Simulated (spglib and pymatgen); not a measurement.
A powder of CsCl is cubic.

Simulated powder pattern, Cu Kα, λ = 1.54184 Å (kinematic, ideal powder, no thermal factors, no anomalous dispersion; the 18 strongest lines at most, above 1 %, up to 2θ = 90°):

```json
[
 {"2θ (°)": "21.95", "I/Imax (%)": "57"},
 {"2θ (°)": "25.40", "I/Imax (%)": "100"},
 {"2θ (°)": "36.23", "I/Imax (%)": "76"},
 {"2θ (°)": "42.76", "I/Imax (%)": "32"},
 {"2θ (°)": "44.77", "I/Imax (%)": "27"},
 {"2θ (°)": "52.17", "I/Imax (%)": "13"},
 {"2θ (°)": "57.26", "I/Imax (%)": "14"},
 {"2θ (°)": "58.89", "I/Imax (%)": "35"},
 {"2θ (°)": "65.17", "I/Imax (%)": "26"},
 {"2θ (°)": "69.67", "I/Imax (%)": "10"},
 {"2θ (°)": "76.90", "I/Imax (%)": "8.1"},
 {"2θ (°)": "81.13", "I/Imax (%)": "10"},
 {"2θ (°)": "82.53", "I/Imax (%)": "17"},
 {"2θ (°)": "88.09", "I/Imax (%)": "12"}
]
```

Problem. Index the lines and give the lattice centring and cell parameters.

Solution. With 1/d² = (h² + k² + l²)/a², the values of sin²θ stand in the ratios 3 : 4 : 8 : 11 : 12 : 16 : 19 : 20 : 24 : 27 : 32 : 35 : 36 : 40. Centring F, a = b = c = 7.013 Å, α = β = γ = 90.00°. Lines: 21.95° (111), 25.40° (200), 36.23° (220), 42.76° (311), 44.77° (222), 52.17° (400), 57.26° (331), 58.89° (420), 65.17° (422), 69.67° (511)+(333), 76.90° (440), 81.13° (531), 82.53° (442)+(600), 88.09° (620). The structure behind the pattern has space group Fm-3m (No. 225); the lines alone need not fix it.

Structure: Materials Project mp-573697, relaxed with DFT. Worked out with spglib and pymatgen to 0.01 Å.
